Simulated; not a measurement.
HfO2:
```cif
data_Hf4O8
_chemical_formula_sum 'Hf4 O8'
_space_group_name_H-M_alt 'P21/c'
_space_group_IT_number 14
_space_group_name_Hall '-P 2ybc'
_cell_length_a 5.09648
_cell_length_b 5.17804
_cell_length_c 5.27091
_cell_angle_alpha 90.000
_cell_angle_beta 99.618
_cell_angle_gamma 90.000
loop_
_space_group_symop_operation_xyz
  'x, y, z'
  '-x, -y, -z'
  '-x, y+1/2, -z+1/2'
  'x, -y+1/2, z+1/2'
loop_
_atom_site_label
_atom_site_type_symbol
_atom_site_symmetry_multiplicity
_atom_site_Wyckoff_symbol
_atom_site_fract_x
_atom_site_fract_y
_atom_site_fract_z
_atom_site_occupancy
Hf1 Hf 4 e 0.27715 0.04296 0.20818 1
O1 O 4 e 0.55286 0.25819 0.01998 1
O2 O 4 e 0.07128 0.33744 0.34077 1
```

Relaxed with PBEsol.

Question: Decompose the optical modes at the zone centre into irreducible representations, and say which are infrared and Raman allowed.

Answer: Point group 2/m: Γ_opt = 9Ag + 8Au + 9Bg + 7Bu. Infrared: Au, Bu. Raman: Ag, Bg.

Question: Assign frequencies (DFPT, PBEsol in a plane-wave PAW code; without the LO–TO term).

Answer: Ag 116, Bg 127, Au 130, Ag 130, Ag 144, Bg 163, Au 179, Bu 227, Bg 238, Bu 246, Ag 249, Au 250, Bu 310, Ag 324, Bg 325, Bu 331, Au 343, Ag 376, Bu 385, Bg 391, Au 400, Ag 482, Au 490, Bg 500, Bu 502, Bg 538, Ag 557, Au 591, Bg 617, Au 641, Ag 651, Bu 718, Bg 755 cm⁻¹.

Subscripts of B labels follow the axes of the standard setting.

Space group P2_1/c. Symmetry was held in the PBEsol relaxation. The run is not spin-polarised. Spin–orbit coupling is left out wherever it is not named.

Potentials: the earlier of the program's two PAW sets. The files were generated under PBE; for other functionals the program regenerates the frozen cores, and for LDA and PBEsol the local potential too.
